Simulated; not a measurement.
**TiO2: what changed settings do**

The reference input for the program (plane-wave DFT with PAW):

```yaml
crystal:
  lattice:
    - [1.4973312015, 0.8644845722, 6.9815443949]
    - [-1.4973312015, 0.8644845722, 6.9815443949]
    - [0.0, -1.7289691445, 6.9815443949]
  atoms:
    - { symbol: Ti, position: [0.0, 0.0, 0.0], spin: 1.0 }
    - { symbol: O, position: [0.620467, 0.620467, 0.620467] }
    - { symbol: O, position: [0.379533, 0.379533, 0.379533] }
basis:
  ecutwfc: 420
kpoints:
  mp_grid: { grid: [6, 6, 6] }
hamiltonian:
  xc: pbe
scf:
  occupations: { method: gaussian, width: 0.1 }
  lower_state_search: "off"
output:
  forces: true
  stress: true
  eigenvalues: true
  populations: true
magnetization:
  spin_polarized: true
```

Command:

```bash
dft run input.yaml --threads 1 --pin off --max-ram 1331MiB --backend cpu --events-out ev --progress --plain --runs-dir out
```

The run converges in 15 SCF iterations on 32 irreducible k-points: pressure -0.76 GPa, largest force 0.098 eV/Å, gap on the sampled k-points 2.70 eV, cell moment 0.00 μB. It warns that the starting moments were lost.

These settings were drawn at random to show what each does; none of the numbers is a converged property of the crystal. Each trial's input is given as a difference from the reference's; energies are extrapolated to zero smearing where there is one, and pressure is positive in compression. Charged cells sit in a uniform background, and their pressures hang on that convention.

Question: Trial 1:

```diff
 crystal:
   atoms:
-    - { symbol: Ti, position: [0.0, 0.0, 0.0], spin: 1.0 }
+    - { symbol: Ti, position: [0.0, 0.0, 0.0] }
 kpoints:
-  mp_grid: { grid: [6, 6, 6] }
+  mp_grid: { grid: [2, 7, 1] }
 scf:
-  lower_state_search: "off"
 output:
-  populations: true
+accuracy: low
-magnetization:
-  spin_polarized: true
```

What does the program give?

Answer: The run converges in 7 SCF iterations on 8 irreducible k-points: energy 51.9 meV per atom above the reference, pressure -0.31 GPa, largest force 0.255 eV/Å, gap on the sampled k-points 2.66 eV. It warns that the mesh lowers the symmetry.

Question: Trial 2 (volume scaled):

```diff
 crystal:
   lattice:
-    - [1.4973312015, 0.8644845722, 6.9815443949]
-    - [-1.4973312015, 0.8644845722, 6.9815443949]
-    - [0.0, -1.7289691445, 6.9815443949]
+    - [1.6670331521, 0.9624620391, 7.7728066759]
+    - [-1.6670331521, 0.9624620391, 7.7728066759]
+    - [0.0, -1.9249240782, 7.7728066759]
   atoms:
-    - { symbol: Ti, position: [0.0, 0.0, 0.0], spin: 1.0 }
+    - { symbol: Ti, position: [0.0, 0.0, 0.0] }
 kpoints:
-  mp_grid: { grid: [6, 6, 6] }
+  mp_grid: { kspacing: 0.82 }
 scf:
-  occupations: { method: gaussian, width: 0.1 }
-  lower_state_search: "off"
+  occupations: { method: gaussian, width: 0.44 }
 output:
-  populations: true
+accuracy: high
-magnetization:
-  spin_polarized: true
```

What happens?

Answer: The run converges in 9 SCF iterations on 6 irreducible k-points: energy 613 meV per atom above the reference, pressure -20.33 GPa, largest force 2.908 eV/Å.

Question: Trial 3:

```diff
 crystal:
   atoms:
-    - { symbol: Ti, position: [0.0, 0.0, 0.0], spin: 1.0 }
+    - { symbol: Ti, position: [0.0, 0.0, 0.0] }
 basis:
-  ecutwfc: 420
+  ecutwfc: "15 Ry"
 kpoints:
-  mp_grid: { grid: [6, 6, 6] }
+  mp_grid: { grid: [3, 3, 3] }
+  band_path: { path: [[0, 0, 0], [0.5, 0, 0], [0.5, 0.5, 0.5]], npoints: 4 }
 hamiltonian:
-  xc: pbe
+  xc: lda
 scf:
-  occupations: { method: gaussian, width: 0.1 }
-  lower_state_search: "off"
+  occupations: { method: tetrahedron }
+  mixing: { algorithm: msr1, beta: 0.72 }
+  initial_density: { chi_scale: 0, normalization: atom }
+  convergence: { dr2_threshold: "1e-6 eV" }
+  max_iter: 82
 output:
-  populations: true
-magnetization:
-  spin_polarized: true
```

What does the program give?

Answer: The run converges in 12 SCF iterations on 6 irreducible k-points: pressure -2.73 GPa (unreliable at so low a cutoff), largest force 0.573 eV/Å (unreliable too), gap on the sampled k-points 2.62 eV. It warns that the printed bands weren't solved further after the SCF; that the cutoff lies under the recommended one, 420 eV for these potentials; that the SCF threshold is loose for the forces; that the SCF threshold is loose for the stress; that forces and stress under tetrahedra may miss the energy's slope.

Question: Trial 4 (origin moved):

```diff
 crystal:
   atoms:
-    - { symbol: Ti, position: [0.0, 0.0, 0.0], spin: 1.0 }
-    - { symbol: O, position: [0.620467, 0.620467, 0.620467] }
-    - { symbol: O, position: [0.379533, 0.379533, 0.379533] }
+    - { symbol: Ti, position: [0.196, 0.761, 0.417] }
+    - { symbol: O, position: [0.816467, 1.381467, 1.037467] }
+    - { symbol: O, position: [0.575533, 1.140533, 0.796533] }
 scf:
-  lower_state_search: "off"
 output:
-  populations: true
-magnetization:
-  spin_polarized: true
```

What does the program give?

Answer: The run converges in 6 SCF iterations on 32 irreducible k-points: the reference's energy to 0.01 meV per atom, pressure -0.76 GPa, largest force 0.098 eV/Å, gap on the sampled k-points 2.70 eV.

Question: Trial 5:

```diff
 crystal:
   atoms:
-    - { symbol: Ti, position: [0.0, 0.0, 0.0], spin: 1.0 }
+    - { symbol: Ti, position: [0.0, 0.0, 0.0] }
 basis:
-  ecutwfc: 420
+  ecutwfc: 490
+  ecutrho_ratio: 1
 kpoints:
-  mp_grid: { grid: [6, 6, 6] }
+  mp_grid: { kspacing: 0.67 }
 hamiltonian:
-  xc: pbe
+  xc: pbesol
 scf:
-  lower_state_search: "off"
+  max_iter: 61
 output:
-  populations: true
-magnetization:
-  spin_polarized: true
```

What does the program give?

Answer: The run converges in 7 SCF iterations on 13 irreducible k-points: pressure 0.78 GPa, largest force 0.696 eV/Å, gap on the sampled k-points 2.73 eV. It warns that the density cutoff lies under the recommended one.

Question: Trial 6:

```diff
 crystal:
   atoms:
-    - { symbol: Ti, position: [0.0, 0.0, 0.0], spin: 1.0 }
+    - { symbol: Ti, position: [0.0, 0.0, 0.0] }
 kpoints:
-  mp_grid: { grid: [6, 6, 6] }
+  mp_grid: { grid: [3, 3, 3] }
 scf:
-  occupations: { method: gaussian, width: 0.1 }
-  lower_state_search: "off"
+  occupations: { method: cold }
+  eigensolver: { kind: davidson, full_accuracy: true }
+  max_iter: 96
 output:
-  populations: true
+  band_gap: true
-magnetization:
-  spin_polarized: true
```

What does the program give?

Answer: The program refuses the input:

```text
Error: YAML parse error: error: line 24 column 3: unknown field `band_gap`, expected one of write_density, write_potential, write_potential_components, volumetric_format, write_bands, fatbands, populations, hubbard, elf, band_densities, bader, dos, optics, efg, charged_corrections, wannier …
```

Next try, without the unknown key:

```diff
 output:
-  band_gap: true
```

The run converges in 6 SCF iterations on 6 irreducible k-points: energy 21.1 meV per atom above the reference, pressure -0.61 GPa, largest force 0.128 eV/Å, gap on the sampled k-points 2.82 eV.

Question: Trial 7:

```diff
 crystal:
   atoms:
-    - { symbol: Ti, position: [0.0, 0.0, 0.0], spin: 1.0 }
+    - { symbol: Ti, position: [0.0, 0.0, 0.0] }
 kpoints:
-  mp_grid: { grid: [6, 6, 6] }
+  mp_grid: { grid: [3, 3, 3] }
 scf:
-  lower_state_search: "off"
 output:
-  populations: true
+accuracy: high
-magnetization:
-  spin_polarized: true
```

What happens?

Answer: The run converges in 9 SCF iterations on 6 irreducible k-points: energy 21.1 meV per atom above the reference, pressure -0.61 GPa, largest force 0.128 eV/Å, gap on the sampled k-points 2.82 eV.

Question: Trial 8 (one atom moved):

```diff
 crystal:
   atoms:
-    - { symbol: Ti, position: [0.0, 0.0, 0.0], spin: 1.0 }
+    - { symbol: Ti, position: [0.0096396554, 0.0096396554, -0.0192793107] }
 kpoints:
-  mp_grid: { grid: [6, 6, 6] }
+  mp_grid: { grid: [3, 3, 3] }
 scf:
-  occupations: { method: gaussian, width: 0.1 }
-  lower_state_search: "off"
+  occupations: { method: fermi_dirac, width: "300 K" }
+  n_extra_bands: 3
 output:
-  populations: true
-magnetization:
-  spin_polarized: true
```

What does the program give?

Answer: The run converges in 8 SCF iterations on 10 irreducible k-points: energy 20.0 meV per atom above the reference, pressure -0.44 GPa, largest force 0.137 eV/Å, gap on the sampled k-points 2.91 eV.

Question: Trial 9 (volume scaled):

```diff
 crystal:
   lattice:
-    - [1.4973312015, 0.8644845722, 6.9815443949]
-    - [-1.4973312015, 0.8644845722, 6.9815443949]
-    - [0.0, -1.7289691445, 6.9815443949]
+    - [1.3640338241, 0.7875252955, 6.3600242149]
+    - [-1.3640338241, 0.7875252955, 6.3600242149]
+    - [0.0, -1.5750505911, 6.3600242149]
   atoms:
-    - { symbol: Ti, position: [0.0, 0.0, 0.0], spin: 1.0 }
+    - { symbol: Ti, position: [0.0, 0.0, 0.0] }
+total_charge: -1
 basis:
+  ecutrho_ratio: 5
 kpoints:
-  mp_grid: { grid: [6, 6, 6] }
+  mp_grid: { grid: [2, 5, 2] }
 scf:
-  occupations: { method: gaussian, width: 0.1 }
-  lower_state_search: "off"
+  occupations: { method: tetrahedron }
 output:
-  populations: true
-magnetization:
-  spin_polarized: true
```

What does the program give?

Answer: The run converges in 12 SCF iterations on 9 irreducible k-points: pressure 58.06 GPa (with the neutralising background of the charged cell), largest force 8.269 eV/Å, no gap. It warns that the printed bands weren't solved further after the SCF; that the mesh lowers the symmetry; that forces and stress under tetrahedra may miss the energy's slope.

Question: Trial 10:

```diff
 crystal:
   atoms:
-    - { symbol: Ti, position: [0.0, 0.0, 0.0], spin: 1.0 }
+    - { symbol: Ti, position: [0.0, 0.0, 0.0] }
 basis:
-  ecutwfc: 420
+  ecutwfc: 350
 kpoints:
-  mp_grid: { grid: [6, 6, 6] }
+  mp_grid: { grid: [3, 3, 3] }
 hamiltonian:
-  xc: pbe
+  xc: revpbe
 scf:
-  occupations: { method: gaussian, width: 0.1 }
-  lower_state_search: "off"
+  occupations: { method: tetrahedron_uncorrected }
+  mixing: { q_tf: 0.36 }
+  initial_density: { chi_scale: 0, normalization: atom }
+  max_iter: 99
 output:
-  populations: true
+  dos: { projected: true }
-magnetization:
-  spin_polarized: true
```

How does this run end?

Answer: The run converges in 12 SCF iterations on 6 irreducible k-points: pressure 1.22 GPa, largest force 0.060 eV/Å, gap on the sampled k-points 2.84 eV. It warns that the printed bands weren't solved further after the SCF; that the cutoff lies under the recommended one, 420 eV for these potentials. Forces of revPBE on these PAW sets can be off by 10 %.

Question: Trial 11 (origin moved):

```diff
 crystal:
   atoms:
-    - { symbol: Ti, position: [0.0, 0.0, 0.0], spin: 1.0 }
-    - { symbol: O, position: [0.620467, 0.620467, 0.620467] }
-    - { symbol: O, position: [0.379533, 0.379533, 0.379533] }
+    - { symbol: Ti, position: [0.65, 0.402, 0.469] }
+    - { symbol: O, position: [1.270467, 1.022467, 1.089467] }
+    - { symbol: O, position: [1.029533, 0.781533, 0.848533] }
 basis:
-  ecutwfc: 420
+  ecutwfc: "19 Ry"
+  xc_grid: 4
 scf:
-  lower_state_search: "off"
 output:
-  populations: true
-magnetization:
-  spin_polarized: true
```

What does the program give?

Answer: The run converges in 8 SCF iterations on 32 irreducible k-points: energy 1.20 eV per atom above the reference, pressure -5.47 GPa, largest force 0.543 eV/Å, gap on the sampled k-points 2.70 eV. It warns that the cutoff lies under the recommended one, 420 eV for these potentials.

Question: Trial 12 (atom left out):

```diff
 crystal:
   atoms:
-    - { symbol: Ti, position: [0.0, 0.0, 0.0], spin: 1.0 }
+    - { symbol: Ti, position: [0.0, 0.0, 0.0] }
-    - { symbol: O, position: [0.379533, 0.379533, 0.379533] }
 basis:
-  ecutwfc: 420
+  ecutwfc: "21 Ry"
 kpoints:
-  mp_grid: { grid: [6, 6, 6] }
+  mp_grid: { kspacing: 1.2 }
 hamiltonian:
-  xc: pbe
+  xc: lda
+  dispersion: none
 scf:
-  lower_state_search: "off"
+  max_iter: 80
+  convergence: { dr2_threshold: "1e-5 eV" }
 output:
-  populations: true
-magnetization:
-  spin_polarized: true
```

What does the program give?

Answer: The run converges in 7 SCF iterations on 6 irreducible k-points: pressure -8.77 GPa, largest force 3.865 eV/Å, gap on the sampled k-points 0.60 eV. It warns that the cutoff lies under the recommended one, 420 eV for these potentials; that the SCF threshold is loose for the forces; that the SCF threshold is loose for the stress.

Wall times, where recorded: LDA single point (2 runs, 2 to 3 atoms), 1.9 to 2 s each; revPBE single point (3 atoms), 3 s; PBE single point (9 runs, 3 atoms), 3 to 14 s each; PBEsol single point (3 atoms), 4.9 s. They ran on one thread (processor not recorded). The times give a sense of scale, and aren't a controlled comparison. The program was a development build.
